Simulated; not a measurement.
How far is this SmH3 from the hull?

Computed with DFT PBE, scalar-relativistic, plane waves, PAW, and for the lanthanide a 4f-in-core norm-conserving potential. All cells share a 690 eV cutoff and Γ-centred k meshes spaced at most about 0.3 Å⁻¹ (about 0.25 or finer for metals, 2π included). No spin polarisation.

The zero of energy is the elements' standard structures at the same level (H₂ as a molecule); no fitted shifts are applied.

These are static total energies at zero pressure. With hydrogen, zero-point motion can shift formation energies by some tens of meV/atom.

The competitors are the elements and 2 reference phases of this chemical system (from databases or known types: SmH2, SmH3), relaxed at the same level; other known phases may be missing.

The candidate was reached from: DyAl3 type (Pm-3m).

```xyz
4
Lattice="3.4016 0.0000 0.0000 0.0000 3.4016 0.0000 0.0000 0.0000 3.4016" Properties=species:S:1:pos:R:3 pbc="T T T"
Sm    0.0000    0.0000    0.0000
H     1.7008    1.7008    0.0000
H     1.7008    0.0000    1.7008
H     0.0000    1.7008    1.7008
```

Question: Where does it stand against these competitors?

Answer: Not the lowest form: another structure of the same formula lies lower. Its formation energy is -0.372 eV/atom. The lowest competing phase at this composition is this:

```tsv
phase	space group	source	share of atoms	ΔE_f (eV/atom)
SmH3	P-3c1 (No. 165)	Materials Project	1.0000	-0.573
```

The candidate lies 0.20 eV/atom above this phase. The candidate matches no cell in the subsets of the Crystallography Open Database and the Materials Project at hand. A phase this far over the hull is unlikely to be made. It has the Cu3Au (L1_2) type.

The lanthanide is trivalent by construction, without f bands, f moments or other valences. The reference runs of the other elements, and any phases without the lanthanide, used 420 eV, which shifts energies against them by under 10 meV/atom. The lanthanide's reference is the lowest of its hcp, dhcp and fcc cells.
